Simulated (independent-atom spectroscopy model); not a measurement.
# PH₆NO₂: photoelectron survey

Material: PH₆NO₂, density 1.538 g/cm³ (from a DFT-relaxed cell). Peak areas are calculated for a homogeneous solid (computed cross sections, dipole angular factors, TPP-2M paths, tabulated binding energies of the elements, no chemical shifts). The TPP-2M gap parameter is set to 0, which shortens the paths if the solid is an insulator. The tabulated P 2p energy lies about 5 eV above that of elemental phosphorus, near the values of phosphates. Listed are full shells bound by more than 14 eV, with kinetic energy above 150 eV and area above 1 % of the strongest (a doublet is listed only if both partners pass the cuts on binding and kinetic energy, and then whole if its stronger partner passes 1 %); Auger lines and the 2s levels of N, O and F are left out, and shallow levels are bands in real solids.

Input settings:

```yaml
task: "xps"
elements: ["P", "H", "N", "O"]
counts: [1, 6, 1, 2]
density: 1.538   # g/cm^3
photon_energy: 1486.7   # eV
source_analyser_angle: 54.7   # deg
valence_electrons: 28
tpp_gap_parameter: 0.0   # eV
```

Conditions: photon energy 1486.7 eV, 54.7° between source and analyser.

| binding energy (eV) | assignment | relative intensity |
| --- | --- | --- |
| 16.2 | P 3s | 2.6 |
| 135.3 | P 2p3/2 | 17.8 |
| 136.2 | P 2p1/2 | 9.1 |
| 189.3 | P 2s | 25.9 |
| 401.6 | N 1s | 34.1 |
| 532.0 | O 1s | 100.0 |

Task: How do the shares of the listed intensity compare with the atomic fractions?

Result: O: 52.7 % of the intensity, 20.0 % of the atoms; P: 29.3 % of the intensity, 10.0 % of the atoms; N: 18.0 % of the intensity, 10.0 % of the atoms. Subshell cross sections and mean free paths differ from peak to peak. No peak is listed for H (not excited, outside the range or under the cut).
